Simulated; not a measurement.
## Te as a host for K

These are results of DFT PBE+D3(BJ), scalar-relativistic, plane waves, PAW, not measurements.

Settings: cutoff 420 eV, Γ-centred mesh 12×8×4 on the computed 4-atom cell, Gaussian smearing of 0.10 eV; no spin polarisation for the host; each changed cell takes a mesh and smearing chosen by its own gap and starts from the host's moments or customary ones, or runs without spin. Cells and atoms are relaxed to the nearest stationary point that keeps the symmetry of their start (forces under 0.02 to 0.04 eV/Å, stress under 0.1 to 0.2 GPa); energies are at zero smearing, without zero-point or thermal terms.

Relaxed host (gap on the mesh 0 eV):

```xyz
4
Lattice="3.1382 0.0000 0.0000 0.0000 4.4739 0.0000 0.0000 0.0000 8.9337" Properties=species:S:1:pos:R:3 pbc="T T T"
Te    1.5691    2.2632    6.7899
Te    1.5691    2.2107    2.3230
Te    1.5691    4.4648    0.0891
Te    1.5691    0.0091    4.5560
```

Cases: (1) 2 K in a 1×1×1 repeat of the cell, at (0.000 0.000 0.267), (0.000 0.000 0.767) in fractions of that repeat, 2.68 Å from the nearest atom of the relaxed host.

The table gives the energy per K taken from K metal (negative: uptake is favourable), the mean voltage, the swelling and the final surroundings.

```csv
case,formula,energy per K (eV),mean voltage (V),ΔV (%),principal strains (%),nearest host atoms of the first K,gap (eV)
1,KTe2,-1.50,1.50,+71.0,+23.8 +22.6 +12.8,8 (Te) from 3.55 Å,0
```

Each ion keeps what symmetry its start has, so a lower place off a symmetric site can be missed, above all for H.

Voltages count 1 electron per K and hold for the ions inside the host, not for its break-up into other phases.

Relaxed structure of case 1:

```yaml
crystal:
  lattice:
    - [3.53863, 0.00000, 0.00000]
    - [0.00000, 5.48389, 0.00000]
    - [0.00000, 0.00000, 11.05599]
  atoms:
    - { symbol: Te, position: [0.50000, 0.67101, 0.71782] }
    - { symbol: Te, position: [0.50000, 0.32899, 0.21782] }
    - { symbol: Te, position: [0.50000, 0.67103, 0.97328] }
    - { symbol: Te, position: [0.50000, 0.32897, 0.47328] }
    - { symbol: K, position: [0.00000, 0.82746, 0.34556] }
    - { symbol: K, position: [0.00000, 0.17254, 0.84556] }
```

This form of Te (Pmc2_1) lies 0.02 eV/atom over the element's standard state.

Spin-orbit coupling is left out. In KTe2 a bond of the host changes by more than 0.6 Å or the volume by a third: the framework has rearranged or swollen or shrunk strongly, and the figure may no longer describe a topotactic step.

Cost: 2 runs of about 12 core-minutes in all, on Arm Neoverse V1 (shared hosts).